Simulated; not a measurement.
BC3:
```
CELL_PARAMETERS angstrom
      5.14840     0.00000     0.00000
     -2.57420     4.45865     0.00000
      0.00000     0.00000    26.00000
ATOMIC_POSITIONS crystal
  C  0.31716 0.15858 0.50000
  C  0.15858 0.31716 0.50000
  C  0.84142 0.15858 0.50000
  C  0.68284 0.84142 0.50000
  C  0.84142 0.68284 0.50000
  C  0.15858 0.84142 0.50000
  B  0.33333 0.66667 0.50000
  B  0.66667 0.33333 0.50000
```
The layer is periodic in x and y and isolated along z.

Relaxed with r²SCAN+D4. Independent particles, no excitons; A = (ω/c) L ε₂ for a thin sheet at normal incidence, 0.1 eV broadening.

Tabulate the unnamed absorbance from the program at the r²SCAN+D4 level (PAW).



| E (eV) | A xx (%) |
|---|---|
| 0.2 | 0.0 |
| 0.4 | 0.0 |
| 0.6 | 0.0 |
| 0.8 | 0.0 |
| 1.0 | 0.0 |
| 1.2 | 0.0 |
| 1.4 | 0.0 |
| 1.6 | 0.0 |
| 1.8 | 7.7 |
| 2.0 | 14.4 |
| 2.2 | 11.6 |
| 2.4 | 9.1 |
| 2.6 | 4.7 |
| 2.8 | 4.8 |
| 3.0 | 2.7 |
| 3.2 | 1.9 |
| 3.4 | 1.5 |
| 3.6 | 1.2 |
| 3.8 | 1.1 |
| 4.0 | 0.7 |
| 4.2 | 0.5 |
| 4.4 | 0.4 |
| 4.6 | 2.5 |
| 4.8 | 3.9 |
| 5.0 | 3.8 |
| 5.2 | 3.6 |
| 5.4 | 5.2 |
| 5.6 | 4.5 |
| 5.8 | 3.5 |
| 6.0 | 2.3 |
| 6.2 | 1.9 |
| 6.4 | 1.6 |
| 6.6 | 1.6 |
| 6.8 | 1.4 |
| 7.0 | 1.2 |
| 7.2 | 1.1 |
| 7.4 | 1.0 |
| 7.6 | 0.9 |
| 7.8 | 0.8 |
| 8.0 | 0.7 |

Space group P6/mmm (BC3-type). The layer was typed in or built on a layer type; whether it exists free-standing was not checked. It is flat by the symmetry kept. The r²SCAN+D4 relaxation kept the symmetry of its start; whether a distortion lowers the energy is not shown.

Potentials: the later of the program's two PAW sets.
